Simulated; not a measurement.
**Is this Sr3Tl2Ir stable against decomposition?**

Level of theory: DFT PBE, scalar-relativistic, plane waves, PAW. Settings: cutoff 420 eV, Γ-centred meshes spaced at most about 0.3 Å⁻¹, and about 0.25 Å⁻¹ or finer for metals (2π included), Gaussian smearing. No spin polarisation.

The zero of energy is the elements' standard structures at the same level; no fitted shifts are applied.

All energies are static (0 K, no zero-point motion). These runs have no spin–orbit coupling, which can matter for Ir and Tl.

The competitors are the elements and 7 reference phases of this chemical system (from databases or known types: Sr2Ir, Sr3Tl5, Sr5Tl3, SrIr2, SrTl, SrTl2, SrTl3), relaxed at the same level; other known phases may be missing.

The candidate was reached from: Y2NiRu3 type (R-3m).

Space group R-3m:H (No. 166). a = 7.723 Å, b = 7.723 Å, c = 12.132 Å, α = 90.00°, β = 90.00°, γ = 120.00°
```tsv
atom	site	symmetry	x	y	z
Sr	9e	.2/m	0.0000	0.5000	0.0000
Tl	6c	3m	0.3333	0.6667	0.7850
Ir	3b	-3m	0.3333	0.6667	0.1667
```

The lowest competing mixture at this composition:

```json
{"phase": "Sr", "space group": "-", "source": "element", "share of atoms": "0.0833", "ΔE_f (eV/atom)": "0.000"}
{"phase": "SrIr2", "space group": "Fd-3m (No. 227)", "source": "COD", "share of atoms": "0.2500", "ΔE_f (eV/atom)": "-0.255"}
{"phase": "SrTl", "space group": "Pm-3m (No. 221)", "source": "Materials Project", "share of atoms": "0.6667", "ΔE_f (eV/atom)": "-0.435"}
```

Question: What are the hull's energy here, the candidate's formation energy and its margin?

Answer: The hull lies at -0.354 eV/atom, the weighted sum of the last column. The candidate has -0.124 eV/atom, which is 0.23 eV/atom above it. The candidate matches no cell in the subsets of the Crystallography Open Database and the Materials Project at hand. The margin is far too high for a likely synthesis.
